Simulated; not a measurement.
Ti (space group P6/mmm)

```
Ti
1.0
    4.51445     0.00000     0.00000
   -2.25723     3.90963     0.00000
    0.00000     0.00000     2.79923
Ti
3
Direct
  0.00000   0.00000   0.00000
  0.33333   0.66667   0.50000
  0.66667   0.33333   0.50000
```

E(V) scan at fixed shape, V₀ the volume above. Symmetry pins the atoms to their sites.

Calculation: PBEsol (plane waves to 420 eV, PAW, scalar-relativistic). k mesh 12×12×17 (Γ-centred), Fermi-Dirac smearing 0.05 eV. E stands for the smeared free energy. Compression counts positive. With the shape held, the modulus is that of even scaling; a crystal free to change shape is softer. This is the ω phase of titanium, known from high-pressure experiments; at ambient conditions the stable phase is hcp (space group No. 194), and bcc (No. 229) is the high-temperature phase. Ti is run without spin polarisation. Ti was relaxed with its symmetry unable to fall. The zero of ΔE is the relaxed starting cell. The last digit holds for this mesh only.

```csv
V (Å³/atom),ΔE (meV/atom)
14.822,withheld
15.151,44.8
15.481,24.4
15.810,10.5
16.139,2.6
16.469,0.0
16.798,2.4
17.127,9.3
17.457,20.3
17.786,35.1
18.116,53.3
```

Question: Fit a third-order Birch-Murnaghan form (E₀, V₀, B₀, B₀′ free) to the given rows and predict ΔE at V = 14.822.

Answer: Least squares on the 10 given rows: ΔE = E₀ + (9V₀B₀/16)·y²·[2 + (B₀′ − 4)y], y = (V₀/V)^(2/3) − 1, with V₀ = 16.469 Å³/atom, B₀ = 120.0 GPa (160.2 GPa = 1 eV/Å³; the term in eV is multiplied by 1000), B₀′ = 3.56, E₀ = 0.02 meV/atom; root-mean-square residual 0.02 meV/atom. At 14.822 the fit gives 72.3 meV/atom; the calculation gives 72.3 meV/atom, the same to the digits shown. For the pressure the fit gives 15.2 GPa against the computed 15.2 GPa.

(A scan under strain: stresses follow from slopes of the energy per volume, elastic moduli from its curvatures.)
